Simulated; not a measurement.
Input:

TePt:
```cif
data_PtTe
_chemical_formula_sum 'Pt1 Te1'
_space_group_name_H-M_alt 'P 1'
_space_group_IT_number 1
_cell_length_a 3.39187
_cell_length_b 3.39187
_cell_length_c 3.39187
_cell_angle_alpha 90.000
_cell_angle_beta 90.000
_cell_angle_gamma 90.000
loop_
_space_group_symop_operation_xyz
  'x, y, z'
loop_
_atom_site_label
_atom_site_type_symbol
_atom_site_fract_x
_atom_site_fract_y
_atom_site_fract_z
_atom_site_occupancy
Pt1 Pt 0.00000 0.00000 0.00000 1
Te1 Te 0.50000 0.50000 0.50000 1
```

This is the PBEsol-relaxed structure.

Question: All from the unnamed program at the PBEsol level (PAW), unless another level is named. Estimate the electronic character.

Answer: metallic (no gap).

Question: What about the density of states at the Fermi level?

Answer: 0.41 states/eV per atom (mean over ±0.08 eV).

Question: Give the formation energy from the elements (no fitted shifts).

Answer: 0.14 eV/atom.

Question: And the gap with spin–orbit coupling?

Answer: none (metallic).

Space group Pm-3m (CsCl type). The start of the workflow was typed in or built on a structure type; neither database checked (COD, Materials Project) lists it. COD files the formula under space group No. 166, 194. Whether it is the stable phase at ambient conditions was not checked. Symmetry was held in the PBEsol relaxation; whether a distortion lowers the energy is not shown. The run is not spin-polarised. The references are the lowest solids computed at this level, not always the standard phases. Spin–orbit coupling is left out wherever it is not named.

Potentials: the earlier of the program's two PAW sets. The files were generated under PBE; for other functionals the program regenerates the frozen cores, and for LDA and PBEsol the local potential too.
